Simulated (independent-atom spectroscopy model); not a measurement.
Model calculation of the angle-resolved photoelectron peak ratio of a uniform film on a substrate, with effective attenuation lengths from TPP-2M inelastic mean free paths (nominal band gaps) corrected for elastic scattering by the single-scattering albedo, Dirac-Hartree-Slater cross sections, magic-angle geometry in the dipole approximation. Angles are from the surface normal. Film Nb (8.17 g/cm³) on MgO (3.58 g/cm³), photon energy 9251.7 eV, peaks Nb 2p3/2 (film) and Mg 1s (substrate).

Attenuation lengths: 8.05 nm for the film peak in the film, 9.16 nm for the substrate peak in the film and 12.8 nm in the substrate.

Problem. The model is R = R∞·[1 − exp(−d/(L_f cos θ))]/exp(−d/(L_s cos θ)), with L_f and L_s the lengths of the film and substrate peaks in the film, and R∞ = 3.121 the ratio of the two bulk signals. How thick is the film?

```csv
emission angle (°),film/substrate ratio
0,0.398
10,0.405
20,0.425
30,0.463
40,0.528
45,0.575
50,0.636
55,0.720
```

Solution. d = 0.98 nm. At normal emission 1 − exp(−d/L_f) = 0.115 and exp(−d/L_s) = 0.899, which gives R ≈ 0.398.
